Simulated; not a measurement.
With PBE in a plane-wave PAW code, CoLi2Nb4O12 in the triclinic phase (P1; Pearson symbol aP19) relaxes to a = 5.210 Å, b = 5.573 Å, c = 9.038 Å, α = 105.9°, β = 90.0°, γ = 117.7°. Against the elements it lies at -2.37 eV/atom, with no fitted shifts.

It is gapped at this level: 0.53 eV (smallest direct gap 0.55 eV). The magnetic state found is ferromagnetic. The net moment is 0.16 μB per atom.

Bader charges are Co +1.31, Li +0.90, Nb +2.72 to +2.77, O -1.23 to -1.11 e.

The start of the workflow was typed in or built on a structure type; neither database checked (COD, Materials Project) lists it. Its standing as an ambient phase is unchecked. The cell was relaxed with PBE; its stability against distortions is not shown here. Magnetic state: ferromagnetic, the only order run, not a proven ground state. No Hubbard U is applied. The references are the lowest solids computed at this level, not always the standard phases (solids in place of the gases). Spin–orbit coupling is left out wherever it is not named.

Potentials: the later of the program's two PAW sets.
